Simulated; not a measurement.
This cell of TiPbO3 (tetragonal-perovskite type, space group P4mm) is off equilibrium:

```
TiPbO3
1.0
    3.83878     0.00000     0.00000
    0.00000     3.83878     0.00000
    0.00000     0.00000     4.78233
Ti Pb O
1 1 3
Direct
  0.50000   0.50000   0.48112
  0.00000   0.00000   0.04010
  0.50000   0.50000   0.84495
  0.53907   0.00000   0.43264
  0.00000   0.50000   0.36991
```

Level of theory: PBE (plane waves to 420 eV, PAW, scalar-relativistic). k mesh 7×7×6 (Γ-centred), Fermi-Dirac smearing 0.05 eV. The energy includes the smearing's −TS. Compression counts positive. Spin-orbit coupling is left out, though Pb is heavy. TiPbO3 is run without spin polarisation. TiPbO3 was relaxed with its symmetry unable to fall.

**Question.** Predict the force on every atom, in eV/Å.

**Answer.** 
| atom | Fx | Fy | Fz |
|---|---|---|---|
| Ti1 | -0.065 | 0.000 | 0.668 |
| Pb2 | -0.105 | 0.000 | 0.100 |
| O3 | -0.019 | 0.000 | 0.922 |
| O4 | -0.580 | 0.000 | -1.250 |
| O5 | 0.769 | 0.000 | -0.440 |

**Question.** Give the stress tensor in GPa and the pressure.

**Answer.** 
```
  -0.98     0.00    -1.17
   0.00     3.38     0.00
  -1.17     0.00     0.26
```
The pressure, a third of the trace, is 0.89 GPa.

**Question.** In it atom 4 sits (0.150, 0.000, 0.300) Å away from its relaxed site. What is its energy relative to the relaxed cell?

**Answer.** 256 meV/cell.

(For displaced atoms, the force is minus the slope of the energy, and its curvature is a force constant, which sets phonon frequencies.)
